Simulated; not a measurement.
A generator proposed this cell of HoSbO4.

```
Ho Sb O
1.0
     0.00000    3.74973    3.74973
     3.74973    0.00000    3.74973
     3.74973    3.74973    0.00000
Ho Sb O
1 1 4
Direct
  0.50000 0.50000 0.50000
  0.25000 0.25000 0.25000
  0.83652 0.83652 0.83652
  0.83652 0.83652 0.49045
  0.83652 0.49045 0.83652
  0.49045 0.83652 0.83652
```

These are results of an electronic-structure code, DFT PBE, scalar-relativistic, plane waves, PAW, and for the lanthanide a 4f-in-core norm-conserving potential, not measurements. Plane waves to 690 eV, a k mesh through Γ of 4×4×4 on the computed 6-atom cell and Gaussian smearing (0.10 eV); no spin polarisation.

Energies over the elements count from the elements' standard structures at the same level (O₂ as a molecule), with no fitted energy shifts.

Problem. How far from equilibrium is it?

Solution. The pressure is -2.9 GPa (it wants to contract), the largest force is 3.90 eV/Å, and the energy is +0.89 eV/atom against the elements. The shortest distance is 1.84 Å.

Problem. Is it a good guess?

Solution. A rough one: relaxing gains about 0.73 eV/atom (the start's value is from the coarse mesh, so the gain is rough) in 12 ionic steps and ends at +0.16 eV/atom on the finer mesh. The symmetry stays F-43m (No. 216). The volume per atom shrinks by 29.0 %, from 17.6 to 12.5 Å³. The shortest distance goes from 1.84 Å (O–O) to 2.32 Å (O–O). Conventional cell: a = 6.689 Å. Ho has 12 O at 2.77 Å and 4 Sb at 2.90 Å; Sb is surrounded by 12 O at 2.78 Å and 4 Ho at 2.90 Å; around O lie 6 O at 2.32–2.41 Å, 3 Ho at 2.77 Å and 3 Sb at 2.78 Å.

The last run used a 10×10×10 mesh for its 6-atom cell and Gaussian smearing of 0.10 eV. Spin–orbit coupling, which can matter for Sb, is left out. The relaxation can't lower the symmetry of the start, and the grade says only how near the guess is to its own end. A structure relaxed within its symmetry needn't be a true minimum. Another cell of HoSbO4 relaxed alike, in P-43m, lies 2.18 eV/atom lower, so this cell isn't the stable form at this level.

The lanthanide is trivalent by construction, without f bands, f moments or other valences. The reference runs of the other elements, and any phases without the lanthanide, used 420 eV, which shifts energies against them by under 10 meV/atom. The lanthanide's reference is the lowest of its hcp, dhcp and fcc cells.

Wall time of the runs with 6 atoms in the input, where recorded: PBE single point, 13 s; PBE cell relaxation (3 runs), 60 s to 3.6 min each. They ran on one thread of Intel Xeon at 2.5 GHz (Skylake/Cascade Lake). Launch command: `dft run input.yaml --threads 1 --pin off --max-ram 2560MiB --backend cpu --events-out ev --progress --plain --runs-dir out`. Each time covers all that its run computed. The hosts were shared with other jobs. The program was a development build.
